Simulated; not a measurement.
**Question.** Each is relaxed and computed with an electronic-structure code at the PBE level (PAW). Which is the only metal?
A. CaO, rock salt
B. LiH, rock salt
C. CaSe, rock salt
D. TaC, rock salt

**Answer.** D, TaC, rock salt. TaC: metal; CaO: gap 3.66 eV (indirect); LiH: gap 2.98 eV (direct); CaSe: gap 2.08 eV (indirect). All cells were relaxed under the symmetry of their starts (and spin orders); stability against distortions was not tested throughout. Rows with no word on spin ran without spin polarisation. Scalar-relativistic: spin–orbit coupling is off unless named, which matters more the heavier the elements.

Potentials: the later of the program's two PAW sets.
